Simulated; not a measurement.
Fe$_{3}$Si:
```
CELL_PARAMETERS angstrom
      2.97751     0.00000     0.00000
      0.00000     2.97751     0.00000
      0.00000     0.00000     5.17424
ATOMIC_POSITIONS crystal
  Fe 0.50000 0.50000 0.76193
  Fe 0.50000 0.50000 0.23807
  Fe 0.00000 0.00000 0.50000
  Si 0.00000 0.00000 0.00000
```
The run started spin-polarised and ended ferromagnetic.

Relaxed with r²SCAN.

Task: Tabulate the valence density and the electron localisation function along the shortest Fe–Si contact (2.44 Å), r²SCAN in a plane-wave PAW code.

Result: 

```csv
distance from Fe (Å),density (e/Å³),ELF
0.24,23.89,0.81
0.37,14.95,0.71
0.49,8.17,0.58
0.61,3.98,0.44
0.73,1.75,0.31
0.85,0.80,0.21
0.98,0.52,0.20
1.10,0.42,0.28
1.22,0.39,0.44
1.34,0.40,0.58
1.46,0.41,0.65
1.59,0.42,0.64
1.71,0.40,0.56
1.83,0.34,0.40
1.95,0.25,0.25
2.07,0.16,0.20
2.20,0.09,0.26
```

The density is the valence pseudo-density with augmentation charge, so density and ELF within about 1 Å of a nucleus are not all-electron values.

Space group P4/mmm. The workflow started from a Materials Project entry (that database holds measured and hypothetical structures alike); the Crystallography Open Database copy checked does not list it. COD files the formula under space group No. 225, so this cell is another polymorph or a model. Its standing as an ambient phase is unchecked. The cell was relaxed with r²SCAN under the symmetry of its start; whether a distortion lowers the energy is not shown. Spin order of the final state: ferromagnetic, chosen from 5 collinear starts compared on coarse meshes (ties went to the first, and starts can fall back to one state), not a proven ground state. Other orbital occupations within this spin state were not tried. For itinerant 3d metals, meta-GGAs of the SCAN family and hybrids are commonly reported to give too large moments.

Potentials: the later of the program's two PAW sets.
